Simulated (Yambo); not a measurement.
## Optical response of KPO2H2

```
CELL_PARAMETERS angstrom
      3.70677    -3.72615     0.00000
      3.70677     3.72615     0.00000
     -3.10933     0.00000     6.59242
ATOMIC_POSITIONS crystal
  H  0.81093 0.93053 0.10084
  H  0.18907 0.06947 0.89916
  H  0.06947 0.18907 0.39916
  H  0.93053 0.81093 0.60084
  O  0.83272 0.40574 0.16002
  O  0.16728 0.59426 0.83998
  O  0.59426 0.16728 0.33998
  O  0.40574 0.83272 0.66002
  P  0.81780 0.18220 0.25000
  P  0.18220 0.81780 0.75000
  K  0.35698 0.64302 0.25000
  K  0.64302 0.35698 0.75000
```

Yambo, RPA with local fields on PBEsol bands; 4×4×2 mesh, 134 bands, 3 Ry local-field block, 0.2 eV broadening; field along x.

```
E (eV)  Im ε  Re ε  Im ε, independent particles
------  ----  ----  ---------------------------
0.0     0.00  2.27                         0.00
0.6     0.00  2.27                         0.00
1.2     0.01  2.29                         0.01
1.9     0.01  2.31                         0.01
2.5     0.01  2.35                         0.02
3.1     0.02  2.40                         0.03
3.8     0.03  2.47                         0.04
4.4     0.04  2.58                         0.07
5.0     0.09  2.76                         0.14
5.6     0.36  3.02                         0.58
6.2     0.70  2.96                         1.17
6.9     0.91  3.00                         1.51
7.5     1.09  2.88                         2.18
8.1     1.43  2.80                         2.71
8.8     1.80  2.51                         2.70
9.4     1.79  2.25                         2.40
10.0    1.87  1.95                         2.66
10.6    1.99  1.70                         2.62
11.2    1.87  1.35                         2.33
11.9    1.53  1.09                         1.81
12.5    1.38  1.08                         1.60
13.1    1.11  1.11                         1.33
13.8    1.14  1.28                         1.54
14.4    1.35  1.20                         1.55
15.0    1.20  1.05                         1.27
15.6    1.23  1.03                         1.26
16.2    1.27  1.06                         1.16
16.9    1.27  0.98                         1.08
17.5    1.24  0.63                         0.81
18.1    0.94  0.65                         0.82
18.8    0.95  0.70                         0.89
19.4    0.88  0.65                         0.82
20.0    0.92  0.60                         1.14
```

Peak heights and small wiggles depend on the k mesh. Convergence of the RPA response with its 4×4×2 mesh was not tested. No excitonic effects at this level.

Geometry of the Materials Project entry, not relaxed at this level.

The structure is a Materials Project entry; no match was found in the copy of COD used, and its stability was not checked.
